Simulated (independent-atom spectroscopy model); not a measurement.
Dy₃Cu₄Sn₄: ion backscattering

Material: Dy₃Cu₄Sn₄, density 8.993 g/cm³ (from a DFT-relaxed cell). Simulated ion backscattering from a thin film (Rutherford cross sections with L'Ecuyer screening, mean atomic weights, no energy loss or resonances); ideal resolution, and atoms about as light as the ion give no peak.

Input settings:

```yaml
task: "rbs"
elements: ["Dy", "Cu", "Sn"]
counts: [3, 4, 4]
density: 8.993   # g/cm^3
ion: "Li"
ion_energy: 2.0   # MeV
scattering_angle: 120   # deg
```

Conditions: 2 MeV ⁷Li ions, scattering angle 120°.

```
energy (keV)  assignment  relative intensity  kinematic factor  cross section (b/sr)
        1434          Cu                25.8            0.7169                  4.27
        1675          Sn                76.9            0.8373                  12.7
        1757          Dy               100.0            0.8784                  22.1
```

Problem. How do the shares of the listed intensity compare with the atomic fractions?

Solution. Dy: 49.3 % of the intensity, 27.3 % of the atoms; Sn: 37.9 % of the intensity, 36.4 % of the atoms; Cu: 12.7 % of the intensity, 36.4 % of the atoms. The Rutherford cross section grows roughly as Z².
